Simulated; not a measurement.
Si₃N₄:
```
CELL_PARAMETERS angstrom
     -3.22734     3.22734     3.22734
      3.22734    -3.22734     3.22734
      3.22734     3.22734    -3.22734
ATOMIC_POSITIONS crystal
  N  0.56149 0.56149 0.56149
  N  0.43851 0.50000 0.00000
  N  0.50000 0.00000 0.93851
  N  0.00000 0.43851 0.50000
  N  0.93851 0.50000 0.00000
  N  0.06149 0.06149 0.06149
  N  0.00000 0.93851 0.50000
  N  0.50000 0.00000 0.43851
  Si 0.25000 0.12500 0.87500
  Si 0.87500 0.25000 0.12500
  Si 0.75000 0.37500 0.62500
  Si 0.62500 0.75000 0.37500
  Si 0.12500 0.87500 0.25000
  Si 0.37500 0.62500 0.75000
```

x, y and z are the axes in which the lattice vectors are written.

**Question.** Give the high-frequency dielectric tensor and the Born effective charge tensors of the independent atoms from DFPT, PBEsol (plane waves, PAW).

**Answer.** 
ε∞:
```
4.75  0.00  0.00
0.00  4.75  0.00
0.00  0.00  4.75
```
Z* of atom 1 (N), rows: field, columns: displacement, in e:
```
-2.57   0.37   0.43
 0.43  -2.57   0.37
 0.37   0.43  -2.57
```
Z* of atom 9 (Si), rows: field, columns: displacement, in e:
```
 3.54   0.00   0.00
 0.00   3.36  -0.01
 0.00   0.01   3.36
```

Space group I-43d. The workflow started from an entry of the Crystallography Open Database (COD), which files this formula under 4 space groups. It is not the phase usual at ambient conditions (space group No. 176). The PBEsol relaxation kept the symmetry of its start; whether a distortion lowers the energy is not shown.

Potentials: the earlier of the program's two PAW sets. The files were generated under PBE; for other functionals the program regenerates the frozen cores, and for LDA and PBEsol the local potential too.
